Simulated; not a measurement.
CdTe (wurtzite, P6_3mc), a = 4.6326 Å, b = 4.6326 Å, c = 7.5964 Å, α = 90.00°, β = 90.00°, γ = 120.00°.

This is the r²SCAN-relaxed structure.

Problem. All from r²SCAN in a plane-wave PAW code, unless another level is named. Estimate the Bader charges.

Solution. Cd +0.62, Te -0.62 e.

The workflow started from a Materials Project entry (that database holds measured and hypothetical structures alike); the Crystallography Open Database copy checked does not list it. It is not the phase usual at ambient conditions (space group No. 216). The r²SCAN relaxation kept the symmetry of its start; of distortions, only those at the zone centre were tested. Spin–orbit coupling is left out wherever it is not named.

Potentials: the earlier of the program's two PAW sets. The files were generated under PBE; for other functionals the program regenerates the frozen cores, and for LDA and PBEsol the local potential too.
